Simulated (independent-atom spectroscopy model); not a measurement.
X-ray reflectivity of NbN / InP

Model calculation of the specular X-ray reflectivity by Parratt recursion with Névot-Croce roughness and Henke factors; no beam divergence or background; θ is the grazing angle of incidence, not 2θ. Photon energy 17479.3 eV; layers from the top.

```
layer  density (g/cm³)  thickness (nm)  roughness of its top (nm)
  NbN             7.81            1.71                       0.26
  InP             4.81       substrate                       0.57
```

(θ (°), log₁₀ R): (0.100, -0.02), (0.150, -0.66), (0.200, -1.37), (0.250, -1.75), (0.300, -2.04), (0.350, -2.27), (0.400, -2.48), (0.450, -2.68), (0.500, -2.87), (0.550, -3.05), (0.600, -3.23), (0.650, -3.40), (0.700, -3.58), (0.750, -3.76), (0.800, -3.93), (0.850, -4.10), (0.900, -4.26), (0.950, -4.42), (1.000, -4.56), (1.050, -4.69), (1.100, -4.81), (1.150, -4.92), (1.200, -5.02), (1.250, -5.11), (1.300, -5.21), (1.350, -5.30), (1.400, -5.39), (1.450, -5.48), (1.500, -5.58), (1.550, -5.67), (1.600, -5.77), (1.650, -5.87), (1.700, -5.97), (1.750, -6.07), (1.800, -6.17), (1.850, -6.27), (1.900, -6.37), (1.950, -6.47), (2.000, -6.57), (2.050, -6.67), (2.100, -6.77), (2.150, -6.87), (2.200, -6.97), (2.250, -7.07), (2.300, -7.18), (2.350, -7.28), (2.400, -7.38), (2.450, -7.49), (2.500, -7.59), (2.550, -7.70)

The reflectivity stays below one half from 0.15° on. Away from its ends the grid shows no minima deeper than 0.02 in log₁₀ R, and log₁₀ R is -7.7 at 2.55°.
